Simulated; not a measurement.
CuCl (zinc blende, F-43m) under volume change, DFT-HSE06 with PAW potentials, scaled uniformly.

```csv
V (Å³/atom),E − E(relaxed) (meV/atom),P (GPa),gap on the k-mesh (eV)
18.399,28.4,5.52,2.46
19.006,11.8,3.33,2.41
19.612,2.7,1.51,2.37
20.219,0.0,-0.01,2.33
20.825,…,…,…
21.432,…,…,…
22.038,19.8,-3.21,2.26
```

Q: Some entries are withheld; supply them.

A: 
- 20.825, E − E(relaxed) (meV/atom): 2.4
- 20.825, P (GPa): -1.27
- 20.825, gap on the k-mesh (eV): 2.30
- 21.432, E − E(relaxed) (meV/atom): 9.4
- 21.432, P (GPa): -2.33
- 21.432, gap on the k-mesh (eV): 2.28

Q: What does a third-order Birch–Murnaghan fit give for V₀, B₀ and B′?

A: V₀ = 20.21 Å³/atom, B₀ = 46.2 GPa, B′ = 5.1.

Q: How does the gap respond to pressure near equilibrium?

A: dE_g/d ln V ≈ -1.1 eV, so dE_g/dP = −(dE_g/d ln V)/B₀ ≈ 24 meV/GPa (for the gap sampled on this mesh).

The cell was relaxed with HSE06 under the symmetry of its start. The run is not spin-polarised.

Potentials: the earlier of the program's two PAW sets. The files were generated under PBE; for other functionals the program regenerates the frozen cores, and for LDA and PBEsol the local potential too.
